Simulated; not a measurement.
NdH$_{2}$:
```
CELL_PARAMETERS angstrom
      0.00000     2.74599     2.74599
      2.74599     0.00000     2.74599
      2.74599     2.74599     0.00000
ATOMIC_POSITIONS crystal
  Nd 0.00000 0.00000 0.00000
  H  0.25000 0.25000 0.25000
  H  0.75000 0.75000 0.75000
```
The run started spin-polarised and ended ferromagnetic.

Relaxed with r²SCAN. Special points in fractions of this cell's reciprocal vectors: Γ (0.000, 0.000, 0.000); X (0.500, 0.000, 0.500); U (0.625, 0.250, 0.625); K (0.375, 0.375, 0.750); L (0.500, 0.500, 0.500); W (0.500, 0.250, 0.750).

Problem. List the band energies nearest the Fermi level at these points for the unnamed program at the r²SCAN level (PAW).

Solution. In eV from the Fermi level; about four levels below and three above (degenerate sets whole), none deeper than 8.9 eV; points with the same levels are listed once.

```csv
k,below,above
Γ ↑,-2.39 -1.67 -1.67 -1.67,0.27 0.27 0.27
X ↑,-2.09 -1.83 -1.83 -1.83,0.44 0.44 0.65
U ↑,-1.89 -1.83 -1.80 -1.30,0.47 0.47 0.56
L ↑,-3.25 -1.84 -1.84 -1.67,0.05 0.46 0.46
W ↑,-1.88 -1.83 -1.83 -1.13,0.50 0.51 0.51
Γ ↓,-6.88 -2.41,1.83 1.83 1.83
X ↓,-5.04 -3.01 -0.92,2.10 2.17 2.17
U ↓,-4.62 -3.52 -0.12,2.10 2.15 2.19
L ↓,-5.55 -2.95,1.73 1.91 1.91
W ↓,-4.05 -4.05,0.13 2.09 2.15
```

Space group Fm-3m (fluorite). The first step of the workflow began from a Materials Project structure, measured or hypothetical; the Crystallography Open Database files this formula in space group No. 225, but the cells were not matched. Whether it is the stable phase at ambient conditions was not checked. The cell was relaxed with r²SCAN under the symmetry of its start; its stability against distortions is not shown here. Magnetic state: ferromagnetic, chosen from 3 collinear starts compared on coarse meshes (ties went to the first, and starts can fall back to one state), not a proven ground state. The 4f shell is in the valence, and the state reached may lie above the lowest one. Other orbital occupations within this spin state were not tried. No Hubbard U is applied. Spin–orbit coupling is left out wherever it is not named.

Potentials: the later of the program's two PAW sets.
